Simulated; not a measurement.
Input:

Input:
```yaml
crystal:
  lattice:
    - [1.4665029563, -6.3718465918, 0.0]
    - [1.4665029563, 6.3718465918, 0.0]
    - [0.0, 0.0, 2.8129302802]
  atoms:
    - { symbol: Al, position: [0.0, 0.0, 0.0] }
    - { symbol: Ru, position: [0.358011219, 0.641988781, 0.5] }
    - { symbol: Ru, position: [0.641988781, 0.358011219, 0.5] }
    - { symbol: B, position: [0.2097196211, 0.7902803789, 0.0] }
    - { symbol: B, position: [0.7902803789, 0.2097196211, 0.0] }
kpoints:
  mp_grid: { grid: [14, 14, 14] }
hamiltonian:
  xc: r2scan
  pseudopotentials: { paw: { folder: ./paw }, kind: paw }
scf:
  occupations: { method: gaussian, width: 0.05 }
checkpoint: { read: metal.run }
output: { write_density: true, elf: true, volumetric_format: npy }
basis: { fft_grid_basis: typed }
```

Output (shortened):

```
Pseudopotential: Al, paw, valence charge 3
Pseudopotential: Ru, paw, valence charge 16
Pseudopotential: B, paw, valence charge 3
Functional definition: r2SCAN
Crystal: 5 atoms, lattice volume = 52.570 Å³
Basis set: ecut = 500 eV, 1317 PW (Γ), exchange–correlation on 192×192×96 points (64 copies of the dense FFT grid, shifted against one another)
Bands: 31, of which v1, the nominal top of the filled ones, is band 21 counted from 1 (20 counted from 0)
Symmetry: 8 space group operations
Space group: Cmmm (ITA 65), of the structure as read, at distance tolerance 3.7e-5 Å
k-points: 456 of 2744
Stability of the state it starts from, as read at its close in the unpolarized treatment …
iter 1 solved again at ethr=7.14e-8 eV; its pass at ethr=3.10e-3 eV (dr2=2.93e-5 eV) is discarded
SCF iter   1: F=—  HF=-12636.906405 eV  |F-HF|=—  |Δ(HF+E_count)|=         —  Δρ=4.92e-7  dr2=1.26e-10  dr2_τ=2.25e-11  ethr=7.14e-8  ⟨swp⟩=3.4  Hψ=99244  notcnv=0
preconditioner: auto → Kerker (q_TF=auto, 2.618 Å⁻¹)
SCF iter   2: F=-12636.906405 eV  HF=-12636.906405 eV  |F-HF|=3.64e-12  |Δ(HF+E_count)|=  8.73e-11  Δρ=2.22e-7  dr2=2.00e-11  dr2_τ=2.19e-11  ethr=1.00e-12  ⟨swp⟩=6.6  Hψ=58063  notcnv=0
SCF 1 converged in 2 iterations: F = -12636.906405 eV  dr2 = 2.00e-11
SCF converged after 2 iterations
Free energy (F): -12636.906405 eV
Harris-Foulkes:  -12636.906405 eV  (|F-HF|=3.64e-12)
Internal energy: -12636.904355 eV  (E = F + TS)
E sigma→0 (E₀):  -12636.905380 eV
Entropy (-TS):   -0.002050 eV (-0.410 meV/atom)
Fermi energy:    17.901804 eV
--- Per-component energies (eV) ---
  E_band       = -230.742713
  E_kinetic    = 1050.752367
  E_local      = -3806.593228  (includes V_loc(G=0)·N_el)
  E_nonlocal   = 853.058622
  E_hartree    = 1416.404855
  E_xc         = -428.965132
  E_vxc        = -599.393248  (∫ρ·V_xc dr)
  E_paw        = -7676.570345  (= ΣΔE_a)
  E_vpaw       = -602.182359  (= ΣTr[D̂ρ^β])
  E_aug_tail   = 0.001267  (compensation charges beyond the density's cutoff)
  E_vtau       = 40.804129  (kinetic-family band-sum trace: ∫τ·v_τ [+ j·A + Jᵃ·Aᵃ] dr)
  E_ewald      = -4044.273864
  E_core_change = -0.718897  (= ΣΔE_core)
  E_smearing   = -0.002050  (= −TS)
  E_closure    = 0.000000  (closes the sum)
  Σ components = -12636.906405   (vs F -12636.906405, Δ=0.00e0)
  [band-id]    e_kinetic+e_local+e_nonlocal+2·e_hartree+e_vxc+e_vpaw+e_augmentation_tail+e_vtau = -230.742740   (vs E_band -230.742713, Δ=-2.65e-5)
--- Band table (eV; the first three rows and the last of 456) ---
  k-point 0: bands = ["-57.3961", "-57.3849", "-26.6301", "-26.6131", "-26.5913", "-26.5822", "-26.5584", "-26.4482", "3.4832", "8.0233", "8.7657", "12.1040", "12.6172", "12.6908", "12.9178", "13.8148", "16.2269", "16.5440", "16.7411", "16.8538", "17.0330", …
  k-point 1: bands = ["-57.3941", "-57.3830", "-26.6522", "-26.6344", "-26.5882", "-26.5799", "-26.5563", "-26.4460", "3.5680", "8.1456", "8.7816", "12.1848", "12.6527", "12.6854", "12.9084", "13.8275", "16.2488", "16.2543", "16.6101", "16.7878", "16.8197", …
  k-point 2: bands = ["-57.3886", "-57.3775", "-26.7134", "-26.6941", "-26.5801", "-26.5735", "-26.5503", "-26.4396", "3.8119", "8.5001", "8.8253", "12.4037", "12.5053", "12.8619", "12.8698", "13.9232", "15.6361", "16.1705", "16.1970", "16.4150", "16.8733", …
  k-point 455: bands = ["-57.3558", "-57.3461", "-27.0599", "-27.0369", "-26.5367", "-26.5204", "-26.5140", "-26.4156", "5.5245", "9.5124", "10.8908", "11.5394", "12.0718", "12.4708", "13.2962", "13.3619", "14.2088", "14.5411", "15.7468", "17.1400", …
```

Cost: around 60 core-seconds (rough) on shared cores.

The start of the workflow was typed in or built on a structure type; neither database checked (COD, Materials Project) lists it. Its standing as an ambient phase is unchecked. The r²SCAN relaxation kept the symmetry of its start; whether a distortion lowers the energy is not shown. The run is not spin-polarised. The volume moved by 17 % from the start of the relaxation. Scalar-relativistic: spin–orbit coupling is off unless named, which matters more the heavier the elements.

Potentials: the earlier of the program's two PAW sets. The files were generated under PBE; for other functionals the program regenerates the frozen cores, and for LDA and PBEsol the local potential too.

The program is a plane-wave DFT code.
